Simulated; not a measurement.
Relaxed candidate structures of ZnSnN₂:

A. Amm2 (No. 38), oS8; a = 3.0010 Å, b = 3.8193 Å, c = 9.7524 Å, α = β = γ = 90.00°; N 4e (0.500, 0.336, 0.176); Zn 2a (0.000, 0.000, 0.074); Sn 2b (0.500, 0.500, 0.877); non-magnetic

B. P6₃mc (No. 186), hP8; a = 3.2305 Å, b = 3.2305 Å, c = 10.7394 Å, α = 90.00°, β = 90.00°, γ = 120.00°; Zn 2a (0.000, 0.000, 0.275); N 2b (0.667, 0.333, 0.373); N 2a (0.000, 0.000, 0.096); Sn 2b (0.667, 0.333, 0.003); non-magnetic

C. P6₃/mmc (No. 194), hP8; a = b = 3.144 Å, c = 10.610 Å, α = β = 90.00°, γ = 120.00°; Zn 2d (0.667, 0.333, 0.250); N 4f (0.333, 0.667, 0.117); Sn 2a (0.000, 0.000, 0.000); non-magnetic

D. Pna2₁ (No. 33), oP16; a = 5.834 Å, b = 6.713 Å, c = 5.467 Å, α = 90.00°, β = 90.00°, γ = 90.00°; Zn 4a (0.083, 0.625, 0.002); Sn 4a (0.088, 0.125, 0.002); N 4a (0.083, 0.127, 0.382); N 4a (0.079, 0.623, 0.375); non-magnetic

E. R-3m, hexagonal axes (No. 166), hR4, AFLOW prototype ABC2_hR4_166_a_b_c (F5_1, as in NaCrS2); a = 3.165 Å, b = 3.165 Å, c = 15.409 Å, α = 90.00°, β = 90.00°, γ = 120.00°; Sn 3a (0.000, 0.000, 0.000); Zn 3b (0.000, 0.000, 0.500); N 6c (0.000, 0.000, 0.253); non-magnetic

F. P4/mmm (No. 123), tP4, AFLOW prototype ABC2_tP4_123_d_a_f (as in CaCuO2); a = b = 3.9399 Å, c = 3.1023 Å, α = β = γ = 90.00°; N 2f (0.000, 0.500, 0.000); Sn 1d (0.500, 0.500, 0.500); Zn 1a (0.000, 0.000, 0.000); non-magnetic

Task: Put the candidates in order of energy per atom, lowest first, for PBEsol (plane waves to 420 eV, PAW, scalar-relativistic).

Result: D (reference), B (+0.116 eV/atom), E (+0.233 eV/atom), C (+0.334 eV/atom), A (+0.42 eV/atom), F (+0.76 eV/atom)

Probably no minimum, since a slightly shaken restart fell lower: P6₃/mmc, hP8, non-magnetic (by 0.22 eV/atom, to P6₃mc). 1 run with a doubtful electronic state, a coarser numerical grid, an end not at rest or a source that can't be used is left out. Each run could gain symmetry but not lose that of its start, so entries can be saddle points. All of these are generated cells (placed on structure types, drawn at random, substituted or restacked) that were not matched to a known phase here. Each structure is listed in the lowest spin state found for it. Energies are at zero temperature and pressure, without zero-point motion. No spin polarisation in the result. Gaps of cells over 8 atoms come from the SCF mesh and high-symmetry points alone.
